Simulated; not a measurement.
**Does relaxation matter for the field gradients of SiO2 with Sb replacing Si?**

Start: a supercell of SiO2 (quartz type, P3_121) built from a structure deposited in the COD, with all atoms left at the host's positions.

Space group C2 (No. 5); a = 8.5144, b = 14.7474, c = 10.8182 Å.

```
site  Wyckoff  site symmetry       x       y       z
  Sb       2b              2  0.5000  0.3232  0.5000
 Si2       2a              2  0.5000  0.3232  0.0000
 Si3       2b              2  0.5000  0.9899  0.5000
 Si4       2a              2  0.5000  0.9899  0.0000
 Si5       2b              2  0.5000  0.6566  0.5000
 Si6       2a              2  0.5000  0.6566  0.0000
 Si7       4c              1  0.7349  0.0884  0.3333
 Si8       4c              1  0.7349  0.0884  0.8333
 Si9       4c              1  0.7349  0.7551  0.3333
Si10       4c              1  0.7349  0.7551  0.8333
Si11       4c              1  0.2349  0.9217  0.3333
Si12       4c              1  0.2349  0.9217  0.8333
 O19       4c              1  0.7929  0.0203  0.2262
 O20       4c              1  0.7929  0.0203  0.7262
 O21       4c              1  0.2929  0.1870  0.2262
 O22       4c              1  0.2929  0.1870  0.7262
 O23       4c              1  0.2929  0.8536  0.2262
 O24       4c              1  0.2929  0.8536  0.7262
 O25       4c              1  0.6340  0.9267  0.5595
 O26       4c              1  0.6340  0.9267  0.0595
 O27       4c              1  0.1340  0.0934  0.5595
 O28       4c              1  0.1340  0.0934  0.0595
 O29       4c              1  0.6340  0.2601  0.5595
 O30       4c              1  0.6340  0.2601  0.0595
 O31       4c              1  0.5731  0.0530  0.3928
 O32       4c              1  0.5731  0.0530  0.8928
 O33       4c              1  0.5731  0.7196  0.3928
 O34       4c              1  0.5731  0.7196  0.8928
 O35       4c              1  0.5731  0.3863  0.3928
 O36       4c              1  0.5731  0.3863  0.8928
```

One atom of each set is listed; the run and its k-mesh use a cell of 54 atoms with edges of 8.51, 8.51, 10.82 Å.

Method: Kohn–Sham DFT, PBE, plane waves and PAW, scalar-relativistic, 420 eV cutoff, Γ-centred 3×3×2 k-points, Fermi–Dirac smearing 0.01 eV, cell charge +1.

The largest force at the start is 16 eV/Å. Relaxing the ions at fixed cell moves them by 0.343 Å at most (atom 29, O) and 0.131 Å rms.

```
site  moved (Å)                          first shell before                           first shell after  V_zz before (10²¹ V/m²)  η before
  Sb      0.081                               4 O at 1.61 Å                               4 O at 1.87 Å                     4.45      0.52
 Si3      0.015                               4 O at 1.61 Å                          4 O at 1.63–1.64 Å                     0.80      0.47
 Si4      0.010                               4 O at 1.61 Å                          4 O at 1.62–1.63 Å                     0.82      0.55
 Si5      0.040                               4 O at 1.61 Å                          4 O at 1.62–1.64 Å                     0.80      0.67
 Si6      0.065                               4 O at 1.61 Å                          4 O at 1.62–1.63 Å                     0.82      0.62
 Si8      0.079                               4 O at 1.61 Å                          4 O at 1.61–1.63 Å                     0.85      0.55
 Si9      0.194                               4 O at 1.61 Å                          4 O at 1.61–1.68 Å                     1.27      0.71
Si10      0.035                               4 O at 1.61 Å                          4 O at 1.62–1.64 Å                     0.86      0.57
 O20      0.116                  2 Si at 1.61 Å, angle 144°             2 Si at 1.61–1.63 Å, angle 138°                     9.39      0.18
 O21      0.204                  2 Si at 1.61 Å, angle 144°             2 Si at 1.61–1.63 Å, angle 138°                     9.28      0.17
 O29      0.343  1 Sb at 1.61 Å, 1 Si at 1.61 Å, angle 144°  1 Si at 1.68 Å, 1 Sb at 1.87 Å, angle 131°                     9.52      0.19
 O35      0.269  1 Si at 1.61 Å, 1 Sb at 1.61 Å, angle 144°  1 Si at 1.67 Å, 1 Sb at 1.87 Å, angle 131°                     9.42      0.21
```

**Question.** How do the gradients change?

**Answer.** 

```csv
site,V_zz after,η after,change of V_zz
Sb,2.15,0.38,-2.30
Si3,-0.57,0.95,–
Si4,-0.56,0.31,–
Si5,-1.21,0.15,–
Si6,-0.65,0.31,–
Si8,1.10,0.85,+0.25
Si9,2.88,0.41,+1.61
Si10,0.69,0.72,-0.17
O20,8.93,0.29,-0.46
O21,9.00,0.30,-0.28
O29,13.20,0.44,+3.68
O35,12.84,0.49,+3.42
```

The largest change of V_zz along a kept axis is on O29, from 9.52 to 13.20. In per cent, |V_zz| changes by -52 on Sb, -20 to +127 on Si, -5 to +39 on O (all sites that start above 0.5, bar those whose gradient vanishes or changes sign or whose main axis turns by over 40°). Where |V_zz| stays above 0.1 and the axes keep their order, η moves most on Si8, from 0.55 to 0.85. On Si6, Si4, Si5, Si3 the largest principal value lies along another axis in the second run, so the two V_zz can't be compared directly. The table leaves out 18 of the 30 sites, with |V_zz| up to 9.60; their tensors move by 1.79 at most along any direction. The statements above cover all sites. The host's own positions weren't relaxed first, so part of the change far from the defect can be the host's relaxation.

The defect repeats with the cell of 54 atoms, so it feels its images: sites between two images don't show the values beside a lone defect, and zeros or small values of η there can come from the images' arrangement. O and Si carry a gradient in the pure host already, so the values there aren't the defect's effect alone. A uniform background compensates the cell's charge. Without spin–orbit coupling (the program notes it for Sb) the gradients can shift by some per cent, and by up to a factor of two, as the program warns. With these PAW files V_zz is typically within 2 to 3 % of all-electron values, but misses above 10 % occur on Sb.
Before: The cell keeps the host's lattice, where the PBE pressure is 16 GPa (in a charged cell this depends on the convention for the mean potential). The neighbours have not yet relaxed around the defect (largest force 16 eV/Å), so the values at and beside it are those of a strained start, not of the defect in a real crystal.
After: The relaxation keeps the site symmetry 2 of the start, so the impurity can move only along its axis; a start off the site could end lower.

Timing: of two timed runs behind this (inputs of 54 atoms), the shorter took 3.2 min of wall time and the longer 14 min, on one thread of Arm Neoverse V2. Launch command: `dft run input.yaml --threads 1 --pin off --max-ram 3072MiB --backend cpu --events-out ev --progress --plain --runs-dir out`. The machines were shared, and the program was a development build.
